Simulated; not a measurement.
**Fe3Sb: forces and stress of a distorted cell**

This is model Fe3Sb in a cell of pyramidal units, strained and with atoms displaced.

LAPW, all electrons; functional PBE; scalar-relativistic, point nuclei. Occupations are Fermi–Dirac at 0.15 eV on a coarse k-mesh, 2×2×2 (half-step shift); the results hold for that mesh. For a metal, stress, forces and moments on so few k-points can be far from the converged ones. No spin polarisation. With Fe in the cell, a run with spin could end lower.

Extended XYZ with forces in eV/Å (energy in eV, pressure in GPa):

```xyz
4
Lattice="4.9101 0.0266 -0.0219 0.0266 4.6283 -0.0058 -0.0219 -0.0058 4.9148" Properties=species:S:1:pos:R:3:forces:R:3 pbc="T T T" free_energy=-280264.3949 pressure=-1.49
Sb    1.3300    1.9046    3.0656   -4.1110   -4.0074   -1.0462
Fe    2.4982    3.1803    4.2174    4.1810    4.5331    4.2071
Fe    2.6591    0.7121    1.6679    1.8103   -1.7139   -1.7496
Fe   -0.0460    3.1178    1.6789   -1.8803    1.1882   -1.4113
```

Stress tensor (GPa, compression positive):
```
-1.36  1.96  6.56
 1.96 -2.27  8.58
 6.56  8.58 -0.85
```

(1) Now LDA (PW92) at the same geometry. How do the results move?

(2) What does PBE (spin-polarised) give for this geometry? Spin-polarised from the start moments 0, 4, 4, 4 μB (atoms as listed), with no search for lower states.

Answers

(1) Compared with PBE, the pressure drops by 4.10 GPa to -5.59 GPa, and the forces move by 0.621 eV/Å (r.m.s. over the atoms).

| atom | Fx (eV/Å) | Fy (eV/Å) | Fz (eV/Å) |
| --- | --- | --- | --- |
| Sb1 | -3.619 | -3.522 | -1.285 |
| Fe2 | 3.742 | 4.074 | 3.812 |
| Fe3 | 1.530 | -1.485 | -1.426 |
| Fe4 | -1.653 | 0.932 | -1.101 |

(2) Relative to PBE without spin, the pressure increases by 5.92 GPa to 4.43 GPa, and the forces move by 0.973 eV/Å (r.m.s. over the atoms). The free energy decreases by 716.4 meV an atom. The total moment is 8.99 μB. The absolute moment is 9.45 μB.

| atom | Fx (eV/Å) | Fy (eV/Å) | Fz (eV/Å) |
| --- | --- | --- | --- |
| Sb1 | -4.762 | -4.780 | -0.455 |
| Fe2 | 4.746 | 5.211 | 4.732 |
| Fe3 | 2.264 | -2.113 | -2.320 |
| Fe4 | -2.248 | 1.681 | -1.958 |
